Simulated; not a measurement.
Input file for the program:

Input:
```yaml
crystal:
  lattice:
    - [3.9407043418, 0.0, 0.0]
    - [-1.9703521709, 3.4127500688, 0.0]
    - [0.0, 0.0, 6.7617249392]
  atoms:
    - { symbol: Bi, position: [0.6666666667, 0.3333333333, 0.7769491203] }
    - { symbol: Bi, position: [0.3333333333, 0.6666666667, 0.2230508797] }
    - { symbol: S, position: [0.0, 0.0, 0.5] }
    - { symbol: O, position: [0.6666666667, 0.3333333333, 0.121933293] }
    - { symbol: O, position: [0.3333333333, 0.6666666667, 0.878066707] }
kpoints:
  mp_grid: { grid: [7, 7, 4] }
  band_path:
    path:
      - [[0.0, 0.0, 0.0], [0.5, 0.0, 0.0], [0.3333333333, 0.3333333333, 0.0], [0.0, 0.0, 0.0], [0.0, 0.0, 0.5], [0.5, 0.0, 0.5], [0.3333333333, 0.3333333333, 0.5], [0.0, 0.0, 0.5]]  # Γ-M-K-Γ-A-L-H-A
      - [[0.5, 0.0, 0.5], [0.5, 0.0, 0.0]]  # L-M
      - [[0.3333333333, 0.3333333333, 0.5], [0.3333333333, 0.3333333333, 0.0]]  # H-K
      - [VBM, CBM]
    npoints: 8
basis: { xc_grid: 2 }
hamiltonian:
  xc: pbesol
  pseudopotentials: { paw: { folder: ./paw }, kind: paw_fr }
magnetization: { noncollinear: true, spin_orbit: true }
scf:
  n_extra_bands: 12
  convergence: { dr2_threshold: 0.0000000001 }
  occupations: { method: gaussian, width: 0.01 }
checkpoint: { write: soc.run }
output: { eigenvalues: true }
```

Output (shortened):

```
Pseudopotentials: kind: paw_fr
Pseudopotential: Bi, paw, valence charge 15
Pseudopotential: S, paw, valence charge 6
Pseudopotential: O, paw, valence charge 6
Functional definition: PBEsol
non-collinear run that drives no moment, with spin-orbit …
Crystal: 5 atoms, lattice volume = 90.936 Å³
Basis set: ecut = 420 eV, 1811 PW (Γ), exchange–correlation on 54×54×96 points (8 copies of the dense FFT grid, shifted against one another)
Bands: 60, of which v1, the nominal top of the filled ones, is band 48 counted from 1 (47 counted from 0)
Symmetry: 12 space group operations + 12 with time reversal
k-points: 28 of 196
Projection manifold: j_resolved (fully-relativistic pseudo-atomic orbitals)
PAW frozen core: Bi, regenerated for the run's functional, and the local potential with it
PAW frozen core: S, regenerated for the run's functional, and the local potential with it
PAW frozen core: O, regenerated for the run's functional, and the local potential with it
Initial density: superposition of atomic densities (chi_scale 0.1, normalization cell, long waves kept (reshape's long-wave potential 0.50 eV rms))
Initial wavefunctions: pseudopotential atomic-orbital guess
Eigensolver: davidson
Functional: x = pbesol(κ = 0.804, μ = 0.12345679012345678), c = pbesol(β = 0.046)
SCF iter   1: F=—  HF=-26578.302711 eV  |F-HF|=—  |Δ(HF+E_count)|=         —  Δρ=6.74e-2  dr2=1.03e1  dr2_m=0.00e0 (ungated)  ethr=3.10e-3  |M|=0.00e0 ∫|m|=0.00e0 μB  |m|>n=0.0e0 m-floor=0.0e0 τ_xc=0.0e0  β_m=0.30  ⟨swp⟩=7.0  Hψ=4208  notcnv=0  defer=12
all-band conjugate gradients solve this SCF's bands
preconditioner: auto → Resta (q_TF=auto, 2.453 Å⁻¹)
spin=Noncollinear: Resta preconditioning applied to the charge; magnetization (m_x, m_y, m_z) channels mix plain (no charge-response kernel on spin).
SCF iter   2: F=—  HF=-26576.801508 eV  |F-HF|=—  |Δ(HF+E_count)|=    1.50e0  Δρ=2.73e-2  dr2=1.42e0  dr2_m=0.00e0 (ungated)  ethr=3.10e-3  |M|=0.00e0 ∫|m|=0.00e0 μB  |m|>n=0.0e0 m-floor=0.0e0 τ_xc=0.0e0  β_m=0.34  ⟨swp⟩=4.0  Hψ=1836  notcnv=0  defer=160
SCF iter   3: F=—  HF=-26576.579263 eV  |F-HF|=—  |Δ(HF+E_count)|=   2.22e-1  Δρ=1.52e-2  dr2=3.30e-1  dr2_m=0.00e0 (ungated)  ethr=2.95e-3  |M|=0.00e0 ∫|m|=0.00e0 μB  |m|>n=0.0e0 m-floor=0.0e0 τ_xc=0.0e0  β_m=0.45  ⟨swp⟩=2.8  Hψ=1116  notcnv=0  defer=160
SCF iter   4: F=—  HF=-26576.541997 eV  |F-HF|=—  |Δ(HF+E_count)|=   3.73e-2  Δρ=6.65e-3  dr2=3.94e-2  dr2_m=0.00e0 (ungated)  ethr=6.88e-4  |M|=0.00e0 ∫|m|=0.00e0 μB  |m|>n=0.0e0 m-floor=0.0e0 τ_xc=0.0e0  β_m=0.66  ⟨swp⟩=3.2  Hψ=1627  notcnv=0  defer=162
SCF iter   5: F=—  HF=-26576.541652 eV  |F-HF|=—  |Δ(HF+E_count)|=   3.45e-4  Δρ=9.94e-4  dr2=1.71e-3  dr2_m=0.00e0 (ungated)  ethr=8.21e-5  |M|=0.00e0 ∫|m|=0.00e0 μB  |m|>n=0.0e0 m-floor=0.0e0 τ_xc=0.0e0  β_m=0.83  ⟨swp⟩=3.0  Hψ=1467  notcnv=0  defer=162
SCF iter   6: F=—  HF=-26576.542662 eV  |F-HF|=—  |Δ(HF+E_count)|=   1.01e-3  Δρ=4.53e-4  dr2=2.46e-4  dr2_m=0.00e0 (ungated)  ethr=3.55e-6  |M|=0.00e0 ∫|m|=0.00e0 μB  |m|>n=0.0e0 m-floor=0.0e0 τ_xc=0.0e0  β_m=0.92  ⟨swp⟩=2.0  Hψ=1139  notcnv=0  defer=162
SCF iter   7: F=—  HF=-26576.542760 eV  |F-HF|=—  |Δ(HF+E_count)|=   9.85e-5  Δρ=1.09e-4  dr2=1.41e-5  dr2_m=0.00e0 (ungated)  ethr=5.13e-7  |M|=0.00e0 ∫|m|=0.00e0 μB  |m|>n=0.0e0 m-floor=0.0e0 τ_xc=0.0e0  β_m=0.90  ⟨swp⟩=2.0  Hψ=1146  notcnv=0  defer=162
SCF iter   8: F=—  HF=-26576.542775 eV  |F-HF|=—  |Δ(HF+E_count)|=   1.48e-5  Δρ=2.41e-5  dr2=6.20e-7  dr2_m=0.00e0 (ungated)  ethr=2.94e-8  |M|=0.00e0 ∫|m|=0.00e0 μB  |m|>n=0.0e0 m-floor=0.0e0 τ_xc=0.0e0  β_m=0.95  ⟨swp⟩=2.0  Hψ=1431  notcnv=0  defer=162
SCF iter  12: F=-26576.542779 eV  HF=-26576.542779 eV  |F-HF|=2.55e-11  |Δ(HF+E_count)|=  8.00e-11  Δρ=1.80e-7  dr2=3.10e-11  dr2_m=0.00e0 (ungated)  ethr=1.00e-12  |M|=0.00e0 ∫|m|=0.00e0 μB  |m|>n=0.0e0 m-floor=0.0e0 τ_xc=0.0e0  ⟨swp⟩=10.1  Hψ=2987  notcnv=0
SCF 1 converged in 12 iterations: F = -26576.542779 eV  dr2 = 3.10e-11
NSCF: frozen V_eff on 34 k-points
NSCF: frozen V_eff on 34 k-points
NSCF: frozen V_eff on 34 k-points
NSCF: frozen V_eff on 34 k-points
NSCF: frozen V_eff on 24 k-points
NSCF: frozen V_eff on 28 k-points
NSCF: frozen V_eff on 26 k-points
NSCF: frozen V_eff on 16 k-points
NSCF: frozen V_eff on 12 k-points
NSCF: frozen V_eff on 12 k-points
NSCF: frozen V_eff on 8 k-points
NSCF: frozen V_eff on 2 k-points
NSCF: frozen V_eff on 84 k-points
SCF converged after 12 iterations
Magnetization: |M| = 0.0000 μB,  M = (+0.0000, +0.0000, +0.0000) μB
Absolute magnetization: 0.0000 μB (∫|m|)
  site 0: m = (+0.0000, +0.0000, +0.0000) μB, |m| = 0.0000 μB  (R = 0.96 Å)
  site 1: m = (+0.0000, +0.0000, +0.0000) μB, |m| = 0.0000 μB  (R = 0.96 Å)
  site 2: m = (+0.0000, +0.0000, +0.0000) μB, |m| = 0.0000 μB  (R = 1.22 Å)
  site 3: m = (+0.0000, +0.0000, +0.0000) μB, |m| = 0.0000 μB  (R = 0.96 Å)
  site 4: m = (+0.0000, +0.0000, +0.0000) μB, |m| = 0.0000 μB  (R = 0.96 Å)
Free energy (F): -26576.542779 eV
Harris-Foulkes:  -26576.542779 eV  (|F-HF|=2.55e-11)
Internal energy: -26576.542779 eV  (E = F + TS)
E sigma→0 (E₀):  -26576.542779 eV
Fermi energy:    10.312552 eV
--- Per-component energies (eV) ---
  E_band       = -151.999793
  E_kinetic    = 943.004740
  E_local      = -3367.730339  (includes V_loc(G=0)·N_el)
  E_nonlocal   = 965.753231
  E_hartree    = 1256.175834
  E_xc         = -534.438785
  E_vxc        = -530.742718  (∫ρ·V_xc dr)
  E_paw        = -21999.632668  (= ΣΔE_a)
  E_vpaw       = -674.638489  (= ΣTr[D̂ρ^β])
  E_aug_tail   = 0.001930  (compensation charges beyond the density's cutoff)
  E_ewald      = -3840.013493
  E_core_change = 0.336772  (= ΣΔE_core)
  E_smearing   =  0.000000  (= −TS)
  E_closure    = 0.000000  (closes the sum)
  Σ components = -26576.542779   (vs F -26576.542779, Δ=0.00e0)
  [band-id]    e_kinetic+e_local+e_nonlocal+2·e_hartree+e_vxc+e_vpaw+e_augmentation_tail = -151.999976   (vs E_band -151.999793, Δ=-1.84e-4)
--- Band table (eV; the first three rows and the last of 28) ---
  k-point 0: bands = ["-14.0933", "-14.0933", "-14.0889", "-14.0889", "-14.0792", "-14.0792", "-14.0683", "-14.0683", "-11.1953", "-11.1953", "-11.1315", "-11.1315", "-11.1282", "-11.1282", "-11.0890", "-11.0890", "-11.0871", "-11.0871", "-11.0515", "-11.0515", "-8.8280", "-8.8280", "-7.0798", "-7.0798", "-2.7742", "-2.7742", "-0.2296", "-0.2296", "2.9579", "2.9579", "5.5677", "5.5677", "6.0377", "6.0377", "6.1660", "6.1660", "7.0418", "7.0418", "7.2949", "7.2949", "7.6259", "7.6259", "8.6855", "8.6855", "8.8581", "8.8581", "9.7316", "9.7316", "11.7960", "11.7960", "12.2710", "12.2710", "13.1841", "13.1841", "14.1360", "14.1360", "14.6033", "14.6033", "14.9632", "14.9632"]
  k-point 1: bands = ["-14.0934", "-14.0934", "-14.0888", "-14.0888", "-14.0805", "-14.0805", "-14.0668", "-14.0668", "-11.1965", "-11.1965", "-11.1329", "-11.1329", "-11.1270", "-11.1270", "-11.0863", "-11.0863", "-11.0858", "-11.0858", "-11.0528", "-11.0528", "-8.8150", "-8.8150", "-7.1072", "-7.1072", "-2.8772", "-2.8772", "0.2404", "0.2404", "2.4664", "2.4664", "5.3988", "5.3988", "5.9845", "5.9845", "6.1738", "6.1738", "7.0980", "7.0980", "7.2875", "7.2875", "8.1403", "8.1403", "8.7332", "8.7332", "8.8714", "8.8714", "9.7251", "9.7251", "11.2534", "11.2534", "12.6108", "12.6108", "13.1025", "13.1025", "13.5551", "13.5551", "14.7667", "14.7667", "15.3604", "15.3604"]
  k-point 2: bands = ["-14.0935", "-14.0935", "-14.0888", "-14.0888", "-14.0815", "-14.0815", "-14.0656", "-14.0656", "-11.1976", "-11.1976", "-11.1339", "-11.1339", "-11.1263", "-11.1263", "-11.0845", "-11.0845", "-11.0838", "-11.0838", "-11.0542", "-11.0542", "-8.8017", "-8.8017", "-7.1349", "-7.1349", "-2.9643", "-2.9643", "1.1443", "1.1443", "1.5263", "1.5263", "5.2864", "5.2864", "5.9703", "5.9703", "6.1817", "6.1817", "7.1067", "7.1067", "7.2800", "7.2800", "8.7385", "8.7385", "8.7491", "8.7491", "8.8852", "8.8852", "9.6519", "9.6519", "10.8935", "10.8935", "12.6460", "12.6460", "13.0254", "13.0254", "13.2667", "13.2667", "14.7666", "14.7666", "15.8574", "15.8574"]
  k-point 27: bands = ["-14.1193", "-14.1193", "-14.0783", "-14.0783", "-14.0706", "-14.0706", "-14.0558", "-14.0558", "-11.2659", "-11.2659", "-11.1804", "-11.1804", "-11.0962", "-11.0962", "-11.0813", "-11.0813", "-11.0649", "-11.0649", "-11.0493", "-11.0493", "-7.5963", "-7.5963", "-7.2469", "-7.2469", "-1.7070", "-1.7070", "-0.3938", "-0.3938", "-0.1343", "-0.1343", "3.8013", "3.8013", "5.8009", "5.8009", "5.9475", "5.9475", "6.5095", "6.5095", "6.7244", "6.7244", "6.9906", "6.9906", "8.1893", "8.1893", "8.9129", "8.9129", "9.2188", "9.2188", "12.4679", "12.4679", "13.1330", "13.1330", "14.2209", "14.2209", "14.6506", "14.6506", "15.4022", "15.4022", "15.5894", "15.5894"]
  band table: 60 of 60 bands, residual norms ≤ 1.0e-3 eV
```

Cost: roughly 4 core-minutes on shared cores.

Space group P-3m1. The start of the workflow was typed in or built on a structure type; neither database checked (COD, Materials Project) lists it. Whether it is the stable phase at ambient conditions was not checked. The cell was relaxed with PBEsol under the symmetry of its start; its stability against distortions is not shown here. The volume moved by 33 % from the start of the relaxation.

Potentials: the earlier of the program's two PAW sets. The files were generated under PBE; for other functionals the program regenerates the frozen cores, and for LDA and PBEsol the local potential too.

The program is a plane-wave DFT code.
